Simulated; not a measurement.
A plane-wave DFT run (scalar-relativistic PAW potentials unless the input names others): input and command.

```yaml
crystal:
  lattice:
    - [3.5353053593, 3.5353053593, 0.0]
    - [-3.5353053593, 3.5353053593, 0.0]
    - [0.0, 0.0, 7.0706107185]
  atoms:
    - { symbol: Na, position: [0.5, 0.0, 0.25] }
    - { symbol: Na, position: [0.0, 0.5, 0.75] }
    - { symbol: K, position: [0.5, 0.0, 0.75] }
    - { symbol: Na, position: [0.0, 0.5, 0.25] }
    - { symbol: Se, position: [0.5, 0.5, 0.5] }
    - { symbol: Se, position: [0.0, 0.0, 0.0] }
basis:
  ecutwfc: 420
kpoints:
  mp_grid: { grid: [6, 6, 4] }
hamiltonian:
  xc: pbe
  pseudopotentials: { kind: nc }
scf:
  occupations: { method: gaussian, width: 0.02 }
  max_iter: 75
output:
  forces: true
  eigenvalues: true
  stress: true
relax:
  adjacent_minimum: "off"
  f_tol: 0.015
  max_steps: 60
  cell: { stress_tol: 0.15 }
magnetization:
  spin_polarized: true
  spin_orbit: true
```

```bash
dft run input.yaml --threads 1 --pin off --max-ram 2560MiB --backend cpu --events-out ev --progress --plain --runs-dir out
```

Question: Will this input run?

Answer: The program refuses it, because of spin-orbit coupling on scalar files and without noncollinear: true (magnetization: not typed → {"spin_polarized": true, "spin_orbit": true}; hamiltonian.pseudopotentials: not typed → {"kind": "nc"}). Without those keys it is accepted.

Abridged log:
```
Error: 2 input errors — fix all and re-run
  1. inconsistent input (magnetization.spin_orbit, magnetization.noncollinear): true requires noncollinear: true — spin–orbit coupling acts on 2-spinor wavefunctions; set both flags
  2. inconsistent input (magnetization.spin_orbit, hamiltonian.pseudopotentials.kind): true requires a fully-relativistic hamiltonian.pseudopotentials.kind (nc_fr or paw_fr), or kind: all_electron without datasets and paw, which then solves Dirac's equation on LAPW. paw_fr resolves this project's PAW files (source: dft) by j as it reads them
```